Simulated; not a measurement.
## Does relaxation matter for the field gradients of MoS2?

Start: a structure deposited in the COD, atoms as given.

```cif
data_MoS2
_symmetry_space_group_name_H-M 'P6_3/mmc'
_symmetry_Int_Tables_number 194
_cell_length_a 3.1400
_cell_length_b 3.1400
_cell_length_c 12.5300
_cell_angle_alpha 90.000
_cell_angle_beta 90.000
_cell_angle_gamma 120.000
loop_
_atom_site_label
_atom_site_type_symbol
_atom_site_symmetry_multiplicity
_atom_site_Wyckoff_symbol
_atom_site_fract_x
_atom_site_fract_y
_atom_site_fract_z
Mo Mo 2 c 0.3333 0.6667 0.2500
S S 4 f 0.3333 0.6667 0.6250
```

One atom of each set is listed.

The numbers come from a DFT calculation (PBE, plane waves and PAW, scalar-relativistic, collinear spin, 420 eV cutoff, Γ-centred 16×16×4 k-points, Fermi–Dirac smearing 0.02 eV). Start moments as typed (μB): 2 on each Mo, none on the rest.

The largest force at the start is 0.13 eV/Å. Relaxing the ions at fixed cell moves them by 0.007 Å at most (atom 3, S) and 0.006 Å rms.

| site | moved (Å) | first shell before | first shell after | V_zz before (10²¹ V/m²) | η before |
| --- | --- | --- | --- | --- | --- |
| Mo | 0.000 | 6 S at 2.40 Å | 6 S at 2.40 Å | -7.33 | 0.00 |
| S | 0.007 | 3 Mo at 2.40 Å | 3 Mo at 2.40 Å | -5.30 | 0.00 |

Problem. How do the gradients change?

Solution. 

```csv
site,V_zz after,η after,change of V_zz
Mo,-7.15,0.00,+0.18
S,-5.18,0.00,+0.12
```

The largest change of V_zz is on Mo, from -7.33 to -7.15. In per cent, |V_zz| changes by -2 on Mo, -2 on S (all sites that start above 0.5).

Without spin–orbit coupling (the program notes it for Mo) the gradients can shift by some per cent, and by up to a factor of two, as the program warns. The start moments die out, and the run ends without spin.
Before: At this cell the principal stresses reach 5 GPa in size with PBE, which can matter for small gradients.

Timing: of two timed runs behind this (inputs of 6 atoms), the shorter took 16 s of wall time and the longer 40 s, on one thread of AMD EPYC 9R45 (Zen 5). Launch command: `dft run input.yaml --threads 1 --pin off --max-ram 3072MiB --backend cpu --events-out ev --progress --plain --runs-dir out`. The hosts were shared, and the program was a development build.
